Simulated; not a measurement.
AlIr:
```xyz
4
Lattice="1.4271 -4.8059 0.0000 1.4271 4.8059 0.0000 0.0000 0.0000 4.2018" Properties=species:S:1:pos:R:3 pbc="T T T"
Al     1.4271    -1.4425     1.0505
Ir     1.4271    -3.9587     1.0505
Al     1.4271     1.4425     3.1514
Ir     1.4271     3.9587     3.1514
```

Relaxed with PBEsol. Special points in fractions of this cell's reciprocal vectors: Γ (0.000, 0.000, 0.000); Y (-0.500, 0.500, 0.000); C0 (-0.272, 0.728, 0.000); Σ0 (0.272, 0.272, 0.000); Z (0.000, 0.000, 0.500); A0 (0.272, 0.272, 0.500); E0 (-0.272, 0.728, 0.500); T (-0.500, 0.500, 0.500); S (0.000, 0.500, 0.000); R (0.000, 0.500, 0.500).

### Question
List the band energies nearest the Fermi level at these points for PBEsol (plane waves, PAW).

### Answer
In eV from the Fermi level; about four levels below and three above (degenerate sets whole), none deeper than 8.9 eV; points with the same levels are listed once.

```csv
k,below,above
Γ,-0.99 -0.95 -0.65 -0.27,0.13 0.13 3.90
Y,-1.61 -1.19 -0.26 -0.15,0.95 3.08 4.97
C0,-3.11 -1.63 -0.93 -0.87,1.56 2.20 3.88
Z,-1.79 -1.79 -0.19 -0.19,0.09 0.09 4.57 4.57
A0,-1.45 -1.45 0.00 0.00,0.74 0.74 2.98 2.98
T,-0.17 -0.17 -0.16 -0.16,7.80 7.80 9.76 9.76
S,-2.84 -1.28 -0.94 -0.16,1.57 2.72 2.76
R,-2.87 -2.87 -1.07 -1.07,0.19 0.19 0.83 0.83
```

Space group Cmcm. The start of the workflow was typed in or built on a structure type; neither database checked (COD, Materials Project) lists it. Whether it is the stable phase at ambient conditions was not checked. The cell was relaxed with PBEsol under the symmetry of its start; whether a distortion lowers the energy is not shown. No spin polarisation was allowed. Scalar-relativistic: spin–orbit coupling is off unless named, which matters more the heavier the elements.

Potentials: the earlier of the program's two PAW sets. The files were generated under PBE; for other functionals the program regenerates the frozen cores, and for LDA and PBEsol the local potential too.
